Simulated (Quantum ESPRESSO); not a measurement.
**AlInSb2 (P-4m2) under strain**

```yaml
crystal:
  lattice:
    - [4.50617, 0.00000, 0.00000]
    - [0.00000, 4.50617, 0.00000]
    - [0.00000, 0.00000, 6.34882]
  atoms:
    - { symbol: Al, position: [0.00000, 0.00000, 0.00000] }
    - { symbol: In, position: [0.50000, 0.50000, 0.50000] }
    - { symbol: Sb, position: [0.00000, 0.50000, 0.23337] }
    - { symbol: Sb, position: [0.50000, 0.00000, 0.76663] }
```
The geometry is a computed Materials Project entry, not a measured one. It is AlInSb2 in P-4m2; whether this form has been observed was not checked. Stability against distortions was not tested.

The last row's change in full: strained by +2 % along the unique axis and by -1 % across it, fractional positions kept; the other rows go along the same path.

Method: field gradients by a PBE PAW density (pw.x of a modified build of Quantum ESPRESSO, JTH datasets) with the all-electron reconstruction of Petrilli and co-workers, 20 Ha, k-mesh 5×5×4 through Γ. Values are those of the named site's first atom. Cores are frozen. Against all-electron runs on small test molecules, this scheme's |Vzz| missed by −7 % on Al, −17 % on In. Sb had no test against all-electron runs. Spin–orbit coupling is left out, a limit on In, Sb. Static lattice: thermal averaging is not included.

Unchanged cell: Vzz Al (a.u.) = 0.053, Vzz In (a.u.) = -0.091, Vzz Sb (a.u.) = -0.287.

How do these values move along the path (axial strain (%): -2, -1, +1, +2)?


```json
[
 {"axial strain (%)": "-2", "Vzz Al (a.u.)": "0.070", "Vzz In (a.u.)": "-0.017", "Vzz Sb (a.u.)": "-0.239"},
 {"axial strain (%)": "-1", "Vzz Al (a.u.)": "0.061", "Vzz In (a.u.)": "-0.054", "Vzz Sb (a.u.)": "-0.262"},
 {"axial strain (%)": "0", "Vzz Al (a.u.)": "0.053", "Vzz In (a.u.)": "-0.091", "Vzz Sb (a.u.)": "-0.287"},
 {"axial strain (%)": "+1", "Vzz Al (a.u.)": "0.044", "Vzz In (a.u.)": "-0.126", "Vzz Sb (a.u.)": "-0.314"},
 {"axial strain (%)": "+2", "Vzz Al (a.u.)": "0.036", "Vzz In (a.u.)": "-0.160", "Vzz Sb (a.u.)": "-0.342"}
]
```

As single numbers, gradients under 0.02 a.u. lie near what cutoff and mesh leave (some 0.003 a.u. in our sweeps); these rows share cutoff and mesh counts, so their differences are steadier.
